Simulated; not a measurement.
HfS₂ (CdI2 type, space group No. 164), r²SCAN+D4 in a plane-wave PAW code. The conduction-band minimum lies at L, with 3 equivalent valleys. Second derivatives d²E/dk² of the lowest band at one valley (eV·Å²), along Cartesian directions:

```tsv
direction	d²E/dk²
[100]	28.09
[010]	4.723
[001]	4.128
[110]	16.42
[101]	16.13
[011]	2.584
```

Task: Find the principal effective masses, the density-of-states mass and the conductivity mass.

Result: Off-diagonal terms follow from H_xy = H[110] − (H_xx + H_yy)/2, and m*/mₑ = 7.620 eV·Å² over each eigenvalue: 0.27, 1.2, 3.0. One valley's DOS mass (m₁m₂m₃)^(1/3) = 0.99, conductivity mass 3/(Σ 1/mᵢ) = 0.62 mₑ.

Task: What effective density of states Nc follows at 300 K for parabolic valleys?

Result: Nc = 2.509e19 × 3 × (0.99)^(3/2) ≈ 7.4e19 cm⁻³.

Task: With the computed static dielectric constant 25.1 (mean of the diagonal), estimate a hydrogenic donor's binding energy and radius.

Result: E = 13.606 eV × 0.62/25.1² ≈ 13 meV; a = 0.529 Å × ε/m* ≈ 21 Å. Semilocal masses tend to be too small when the gap is underestimated.

Space group P-3m1 (CdI2 type). The r²SCAN+D4 relaxation kept the symmetry of its start. The run is not spin-polarised. Spin–orbit coupling is left out wherever it is not named.

Potentials: the later of the program's two PAW sets.
